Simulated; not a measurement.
## How NbAu₂ stores the work of compression

All numbers below come from DFT PBEsol, scalar-relativistic, plane waves, PAW. (420 eV cutoff, 12×12×16 k-mesh, Gaussian smearing of 0.10 eV, no spin polarisation)

The relaxed crystal:

```
CELL_PARAMETERS angstrom
4.62174 0.00000 0.00000
-2.31087 4.00255 0.00000
0.00000 0.00000 2.72812
ATOMIC_POSITIONS crystal
Nb 0.00000 0.00000 0.00000
Au 0.33333 0.66667 0.50000
Au 0.66667 0.33333 0.50000
```

Cell and atoms were relaxed at each target pressure within the start's symmetry (P6/mmm), at zero temperature; other phases can be more stable under pressure. H = E + PV with P the target; E is the free energy at the smearing used, whose derivative the pressure is, per atom and counted from zero pressure.

Spin–orbit coupling is left out, which can shift energies with elements as heavy as these.

```tsv
P (GPa)	V (Å³/atom)	E − E0 (meV)	H − H0 (meV)
0	16.822	0.0	0.0
1	16.743	0.2	104.7
4	16.513	3.8	416.0
12	15.985	29.7	1227.0
25	15.298	107.8	2494.9
50	14.321	331.8	4801.2
90	13.250	791.1	8234.0
```

Q: Thermodynamics gives dH/dP = V along a relaxed path. Integrate V over P by the trapezoid rule and compare with the computed enthalpies.

A: With 1 eV/Å³ = 160.22 GPa, each step adds the mean volume times ΔP / 160.22:
```tsv
P (GPa)	∫V dP (meV)	H − H0 (meV)	difference (meV)
1	104.7	104.7	0.0
4	416.1	416.0	0.1
12	1227.5	1227.0	0.5
25	2496.6	2494.9	1.7
50	4807.4	4801.2	6.3
90	8249.2	8234.0	15.1
```

V(P) curves upward, so the trapezoid rule runs high; integrating a smooth curve through the same points (P as a polynomial of degree 4 in ln V) puts that excess at about 15.0 meV at 90 GPa, against the 15.1 meV found.

Q: At 90 GPa, how much of the enthalpy change is stored energy and how much is the PV term?

A: E rises by 791 meV/atom and PV is 90 × 13.250 / 160.22 = 7443 meV/atom, so PV makes 90 % of ΔH. So between rival structures at high pressure a small difference in volume can outweigh the difference in energy: 1 % of this volume is worth 74.4 meV/atom at this pressure.

Q: What bulk modulus do the lowest pressures give?

A: From the pressures that the runs reached, -1.02 GPa (16.906 Å³) and 0.97 GPa (16.743 Å³), B = −ΔP/Δln V = 1.99 / 0.0097 = 206 GPa, a mean over that range.

Cost: 8 of the runs behind this (inputs of 3 atoms) needed 40 to 66 s of wall time each (median 52 s), on one thread of Arm Neoverse V1 or Intel Xeon Platinum 8259CL (Skylake/Cascade Lake). Among them: PBEsol cell relaxation, 66 s. Launch command of the longest: `dft run input.yaml --threads 1 --pin off --max-ram 3072MiB --backend cpu --events-out ev --progress --plain --runs-dir out`. The hosts were shared, and the program was a development build.
